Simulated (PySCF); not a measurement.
A molecule has these computed properties:

| Item | Value |
|---|---|
| highest occupied level (M06-2X/def2-TZVPD, PySCF; gas phase, geometry PBE-D3(BJ)/def2-TZVPD) | -6.42 eV |
| orbital gap (PBE/def2-TZVPD, PySCF; gas phase, geometry B3LYP-D3(BJ)/def2-TZVPD) | 2.55 eV |
| mean static polarisability (PBE/def2-TZVPD, PySCF; gas phase, geometry PBE-D3(BJ)/def2-TZVPD) | 88.3 bohr³ |
| dipole moment (ωB97X/def2-TZVPD, PySCF; gas phase, geometry B3LYP-D3(BJ)/def2-TZVPD) | 12.29 D |
| orbital gap (ωB97X/def2-TZVPD, PySCF; gas phase, geometry B3LYP-D3(BJ)/def2-TZVPD) | 7.29 eV |
| mean static polarisability (ωB97X/def2-TZVPD, PySCF; gas phase, geometry B3LYP-D3(BJ)/def2-TZVPD) | 74.9 bohr³ |
| dipole moment (M06-2X/def2-TZVPD, PySCF; gas phase, geometry PBE-D3(BJ)/def2-TZVPD) | 11.80 D |
| orbital gap (M06-2X/def2-TZVPD, PySCF; gas phase, geometry PBE-D3(BJ)/def2-TZVPD) | 5.15 eV |
| mean static polarisability (M06-2X/def2-TZVPD, PySCF; gas phase, geometry PBE-D3(BJ)/def2-TZVPD) | 75.2 bohr³ |

**Question.** To which candidate do these values belong?
(A) C2H5I (SMILES CCI)
(B) CsI (SMILES [I][Cs])
(C) CH3I (SMILES CI)
(D) the cation CF2I⁺ (SMILES F[C+](F)I)

**Answer.** B, CsI (SMILES [I][Cs]). The others differ: the cation CF2I⁺ (SMILES F[C+](F)I) has mean static polarisability 41.8 bohr³ (PBE/def2-TZVPD, PySCF; gas phase, geometry PBE0-D3(BJ)/def2-SVP) and orbital gap 3.01 eV (PBE/def2-TZVPD, PySCF; gas phase, geometry PBE0-D3(BJ)/def2-SVP); CH3I (SMILES CI) has dipole moment 1.74 D (M06-2X/def2-TZVPD, PySCF; gas phase, geometry B3LYP-D3(BJ)/def2-TZVP) and orbital gap 8.08 eV (M06-2X/def2-TZVPD, PySCF; gas phase, geometry B3LYP-D3(BJ)/def2-TZVP); C2H5I (SMILES CCI) has orbital gap 4.30 eV (PBE/def2-TZVPD, PySCF; gas phase, geometry PBE0-D3(BJ)/def2-SVP) and mean static polarisability 65.8 bohr³ (PBE/def2-TZVPD, PySCF; gas phase, geometry PBE0-D3(BJ)/def2-SVP).
